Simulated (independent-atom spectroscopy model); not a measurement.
**Ion backscattering of ZnGeO₃**

Material: ZnGeO₃, density 5.968 g/cm³ (from a DFT-relaxed cell). Calculated for a thin film: kinematic factor at the mean atomic weight, Rutherford cross section in the laboratory frame with L'Ecuyer screening, area = atoms × cross section. Energy loss, isotope splitting and nuclear resonances are left out, resolution is ideal, and atoms about as light as the ion give no peak.

Conditions: 0.2 MeV ¹H ions, scattering angle 170°.

```
energy (keV)  assignment  relative intensity  kinematic factor  cross section (b/sr)
       155.7           O                19.0            0.7786                  2.08
       188.1          Zn                88.1            0.9407                  28.9
       189.3          Ge               100.0            0.9464                  32.8
```

Task: How do the shares of the listed intensity compare with the atomic fractions?

Result: Ge: 48.3 % of the intensity, 20.0 % of the atoms; Zn: 42.5 % of the intensity, 20.0 % of the atoms; O: 9.2 % of the intensity, 60.0 % of the atoms. The Rutherford cross section grows roughly as Z².
